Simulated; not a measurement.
Unnamed-code input:

Unnamed-code input:
```yaml
crystal:
  lattice:
    - [2.0064809453, 1.1584423139, 11.4000700189]
    - [-2.0064809453, 1.1584423139, 11.4000700189]
    - [0.0, -2.3168846278, 11.4000700189]
  atoms:
    - { symbol: Ga, position: [0.251421452, 0.251421452, 0.251421452] }
    - { symbol: Ga, position: [0.748578548, 0.748578548, 0.748578548] }
    - { symbol: Ge, position: [0.321764425, 0.321764425, 0.321764425] }
    - { symbol: Ge, position: [0.678235575, 0.678235575, 0.678235575] }
    - { symbol: Te, position: [0.1186409039, 0.1186409039, 0.1186409039] }
    - { symbol: Te, position: [0.8813590961, 0.8813590961, 0.8813590961] }
kpoints:
  mp_grid: { grid: [12, 12, 12] }
basis: { xc_grid: 2 }
hamiltonian:
  xc: lda
  pseudopotentials: { kind: paw }
scf:
  occupations: { method: gaussian, width: 0.05 }
relax:
  f_tol: 0.002
  max_steps: 60
  cell: { stress_tol: 0.008 }
output: { eigenvalues: true }
```

Output (shortened):

```
Relaxation: its limit of steps is 60 (relax.max_steps)
basis.fft_grid_basis auto: the FFT boxes are laid along the combinations [[1, 0, -1], [0, 1, -1], [0, 0, 1]] of the cell's own vectors, 4.013, 4.013 and 11.633 …
Pseudopotentials: kind: paw
Pseudopotential: Ga, paw, valence charge 13
Pseudopotential: Ge, paw, valence charge 14
Pseudopotential: Te, paw, valence charge 16
Functional definition: SPW92
Crystal: 6 atoms, lattice volume = 158.989 Å³
Basis set: ecut = 420 eV, 3147 PW (Γ), FFT grids on a1−a3, a2−a3, a3, exchange–correlation on 54×54×160 points (8 copies of the dense FFT grid, shifted against one another)
Bands: 52, of which v1, the nominal top of the filled ones, is band 43 counted from 1 (42 counted from 0)
Symmetry: 12 space group operations
Space group: R-3m (ITA 166), of the structure as read, at distance tolerance 5.4e-5 Å
k-points: 189 of 1728
PAW frozen core: Ga, regenerated for the run's functional, and the local potential with it
PAW frozen core: Ge, regenerated for the run's functional, and the local potential with it
PAW frozen core: Te, regenerated for the run's functional, and the local potential with it
Initial wavefunctions: pseudopotential atomic-orbital guess
Eigensolver: davidson
Functional: x = slater, c = lda
all-band conjugate gradients solve this SCF's bands
SCF 1 converged in 8 iterations: F = -29501.013633 eV  dr2 = 1.61e-8
relax step   1: F+E_penalty+E_count = -29501.01363258 eV  Δ(F+E_penalty+E_count) = +0.000e0 eV  max|allowed force component| = 3.301e-3 eV/Å  Δτ_max = 0.0000 Å  P = -0.008 GPa  Ω = 158.989 Å³  (8 SCF iters, dr2 threshold 1.00e-7 eV, accepted)
density extrapolation: transplant  |δρ|_rms = 2.630e-2 e/Å³  SAD shift = 1.057e-2 e/Å³
Crystal: 6 atoms, lattice volume = 158.845 Å³
Initial density: handed on by an earlier stage of this run
Initial wavefunctions: those handed on with the density
SCF 2 converged in 7 iterations: F = -29501.013649 eV  dr2 = 2.68e-10
relax step   2: F+E_penalty+E_count = -29501.01364891 eV  Δ(F+E_penalty+E_count) = -1.633e-5 eV  max|allowed force component| = 8.572e-3 eV/Å  Δτ_max = 0.0036 Å  P = +0.001 GPa  Ω = 158.845 Å³  energy of the carried Pulay correction = +2.713e-5 eV  (7 SCF …
density extrapolation: transplant  |δρ|_rms = 2.631e-2 e/Å³  SAD shift = 9.045e-3 e/Å³
Crystal: 6 atoms, lattice volume = 158.947 Å³
SCF 3 converged in 10 iterations: F = -29501.013654 eV  dr2 = 1.93e-13
relax step   3: F+E_penalty+E_count = -29501.01365358 eV  Δ(F+E_penalty+E_count) = -2.100e-5 eV  max|allowed force component| = 1.320e-3 eV/Å  Δτ_max = 0.0006 Å  P = -0.001 GPa  Ω = 158.947 Å³  energy of the carried Pulay correction = +7.922e-6 eV  (10 SCF iters, accepted)
Crystal: 6 atoms, lattice volume = 158.947 Å³
Initial wavefunctions: pseudopotential atomic-orbital guess (no wavefunctions were taken with the density)
SCF 4 converged in 6 iterations: F = -29501.013644 eV  dr2 = 3.15e-13
relax step   4: F+E_penalty+E_count = -29501.01364433 eV  Δ(F+E_penalty+E_count) = +9.249e-6 eV  max|allowed force component| = 1.319e-3 eV/Å  Δτ_max = 0.0000 Å  P = -0.001 GPa  Ω = 158.947 Å³  stress off target by 3.01e-3 GPa  SCF on the basis re-selected at …
SCF converged after 6 iterations
Stability not checked: this state was not tested for a lower state beside it, because too few of the mixer's solves of this state at the end of the SCF gave a …
Free energy (F): -29501.013644 eV
Harris-Foulkes:  -29501.013644 eV  (|F-HF|=0.00e0)
Internal energy: -29501.013575 eV  (E = F + TS)
E sigma→0 (E₀):  -29501.013610 eV
Entropy (-TS):   -0.000069 eV (-0.012 meV/atom)
Fermi energy:    8.253783 eV
--- Per-component energies (eV) ---
  E_band       = -993.715956
  E_kinetic    = 821.020420
  E_local      = -12380.109282  (includes V_loc(G=0)·N_el)
  E_nonlocal   = 1086.029303
  E_hartree    = 6081.112744
  E_xc         = -536.724121
  E_vxc        = -458.366688  (∫ρ·V_xc dr)
  E_paw        = -16726.916320  (= ΣΔE_a)
  E_vpaw       = -2224.515267  (= ΣTr[D̂ρ^β])
  E_aug_tail   = 0.000056  (compensation charges beyond the density's cutoff)
  E_ewald      = -7854.057311
  E_core_change = 8.630935  (= ΣΔE_core)
  E_smearing   = -0.000069  (= −TS)
  E_closure    = 0.000000  (closes the sum)
  Σ components = -29501.013644   (vs F -29501.013644, Δ=0.00e0)
--- Forces (eV/Å), atoms counted from 1 ---
  atom   1  Ga     0.00000000     0.00000000    -0.00114186
  atom   2  Ga     0.00000000     0.00000000     0.00114186
  atom   3  Ge     0.00000000     0.00000000     0.00131940
  atom   4  Ge     0.00000000     0.00000000    -0.00131940
  atom   5  Te     0.00000000     0.00000000    -0.00029816
  atom   6  Te     0.00000000     0.00000000     0.00029816
  max |Σ_I F_I| component: 2.71e-19 eV/Å
--- Stress (GPa, compression-positive) ---
       -0.002263       0.000000       0.000000
        0.000000      -0.002263       0.000000
        0.000000       0.000000       0.003007
  P = ⅓ Tr σ = -0.0005 GPa (-0.005 kbar)
  The stress holds the Pulay correction. Without it, at fixed plane waves, as pw.x and ABINIT print it: P = -0.0307 GPa
  The stress includes an estimate of the error left by incomplete SCF convergence (largest component 0.0000 GPa).
--- Band table (eV; the first three rows and the last of 189) ---
  k-point 0: bands = ["-28.9639", "-28.9639", "-28.9637", "-28.9637", "-28.9086", "-28.9086", "-28.9071", "-28.9071", "-28.8892", "-28.8887", "-16.7714", "-16.7714", "-16.7010", "-16.7010", "-16.6490", "-16.6209", "-16.5271", "-16.5271", "-16.5003", …
  k-point 1: bands = ["-28.9639", "-28.9637", "-28.9636", "-28.9634", "-28.9086", "-28.9086", "-28.9072", "-28.9071", "-28.8890", "-28.8886", "-16.7740", "-16.7727", "-16.6982", "-16.6961", "-16.6506", "-16.6191", "-16.5329", "-16.5319", "-16.4972", …
  k-point 2: bands = ["-28.9639", "-28.9637", "-28.9628", "-28.9626", "-28.9088", "-28.9087", "-28.9075", "-28.9071", "-28.8886", "-28.8881", "-16.7798", "-16.7747", "-16.6935", "-16.6844", "-16.6553", "-16.6130", "-16.5444", "-16.5403", "-16.4932", …
  k-point 188: bands = ["-28.9639", "-28.9639", "-28.9637", "-28.9637", "-28.9086", "-28.9086", "-28.9071", "-28.9071", "-28.8892", "-28.8887", "-16.7714", "-16.7714", "-16.7010", "-16.7010", "-16.6490", "-16.6209", "-16.5271", "-16.5271", "-16.5003", …
  band table: 52 of 52 bands, residual norms ≤ 1.0e-3 eV
--- Relaxed structure (3 steps of the walk, 2 accepted, 1 SCFs on fresh bases) ---
  F+E_penalty+E_count = -29501.01364433 eV   max|allowed force component| = 1.319e-3 eV/Å   (the final SCF, on the basis selected at the relaxed cell)
to start a new deck from the relaxed geometry:
  cell:  # Å, volume = 158.9473 Å³
    - [2.0059164544481276, 1.1581164049475259, 11.403468874758316]
    - [-2.0059164544481276, 1.1581164049475259, 11.403468874758316]
    - [0.0, -2.3162328098950495, 11.403468874758316]
  atoms:
    - { symbol: Ga, position: [0.25142470367243974, 0.25142470367243974, 0.2514247036724398] }
    - { symbol: Ga, position: [0.7485752963275601, 0.7485752963275601, 0.74857529632756] }
    - { symbol: Ge, position: [0.3217515347057611, 0.3217515347057611, 0.3217515347057611] }
    - { symbol: Ge, position: [0.6782484652942389, 0.6782484652942389, 0.6782484652942389] }
    - { symbol: Te, position: [0.1186584299166838, 0.1186584299166838, 0.11865842991668381] }
    - { symbol: Te, position: [0.8813415700833162, 0.8813415700833162, 0.8813415700833159] }
```

Cost: roughly 5 core-minutes on shared cores.

The first step of the workflow began from a Materials Project structure, measured or hypothetical; the Crystallography Open Database copy checked does not list it. Its standing as an ambient phase is unchecked. The cell was relaxed with LDA under the symmetry of its start; whether a distortion lowers the energy is not shown. A crystal of weakly bound layers computed without a dispersion correction: the cell and the soft elastic constants depend strongly on that. Spin–orbit coupling is left out wherever it is not named.

Potentials: the later of the program's two PAW sets.

The unnamed code is a plane-wave DFT program.
